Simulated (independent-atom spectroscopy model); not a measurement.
## Angle-resolved photoemission from 7.7 nm GaP on Si

Calculated: angle-resolved photoelectron peak ratio of a uniform film on a substrate, with effective attenuation lengths from TPP-2M inelastic mean free paths (nominal band gaps) corrected for elastic scattering by the single-scattering albedo, Dirac-Hartree-Slater cross sections, magic-angle geometry in the dipole approximation. Angles are from the surface normal. Film GaP (3.86 g/cm³) on Si (2.33 g/cm³), photon energy 9251.7 eV, peaks P 1s (film) and Si 1s (substrate).

Attenuation lengths: 10.8 nm for the film peak in the film, 11.3 nm for the substrate peak in the film and 12.1 nm in the substrate.

The ratio is R = R∞·[1 − exp(−d/(L_f cos θ))]/exp(−d/(L_s cos θ)), with L_f and L_s the first two lengths and R∞ = 0.5429 the ratio of the bulk signals, which holds the third.

```
emission angle (°)  film/substrate ratio
                 0                 0.547
                10                 0.559
                20                 0.597
                30                 0.670
                40                 0.802
                45                 0.906
                50                  1.05
                55                  1.27
```
